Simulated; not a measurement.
According to PBE+D3(BJ) (plane waves, PAW), Nd in the dhcp (α-La type) structure (P6_3/mmc) relaxes to a = 3.545 Å, c = 11.292 Å.

Electronic character: metallic (no gap). The magnetic state found is ferromagnetic.

Symmetry was held in the PBE+D3(BJ) relaxation. The final state is ferromagnetic, the only order run, not a proven ground state. The 4f shell is in the valence, and the state reached may lie above the lowest one. No Hubbard U is applied. The pairwise dispersion correction was not fitted to metals. Axis ratios of metals converge slowly with the k-mesh, so a and c are less sure than the volume. Scalar-relativistic: spin–orbit coupling is off unless named, which matters more the heavier the elements.

Potentials: the later of the program's two PAW sets.
